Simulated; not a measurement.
P in space group I4_132 (No. 214; P on 8a) at seven volumes, plane-wave PAW r²SCAN, scaled uniformly. One row is withheld.

```tsv
V (Å³/atom)	P (GPa)
24.462	?
25.268	4.15
26.075	1.80
26.881	0.00
27.688	-1.39
28.494	-2.45
29.300	-3.24
```

Q: Fit the shown pressures and predict the withheld one.

A: Third-order Birch–Murnaghan: P = (3/2)B₀(x^(7/2) − x^(5/2))[1 + (3/4)(B′ − 4)(x − 1)] with x = (V₀/V)^(2/3). Least squares on the six rows gives V₀ = 26.880 Å³/atom, B₀ = 52.94 GPa, B′ = 7.76. At V = 24.462, x = 1.0649 and P = 7.13 GPa. The run itself gave 6.79 GPa.

The start of the workflow was typed in or built on a structure type; neither database checked (COD, Materials Project) lists it. It is not the phase usual at ambient conditions (space group No. 64). Symmetry was held in the r²SCAN relaxation; its stability against distortions is not shown here. The volume moved by 28 % from the start of the relaxation.

Potentials: the earlier of the program's two PAW sets. The files were generated under PBE; for other functionals the program regenerates the frozen cores, and for LDA and PBEsol the local potential too.
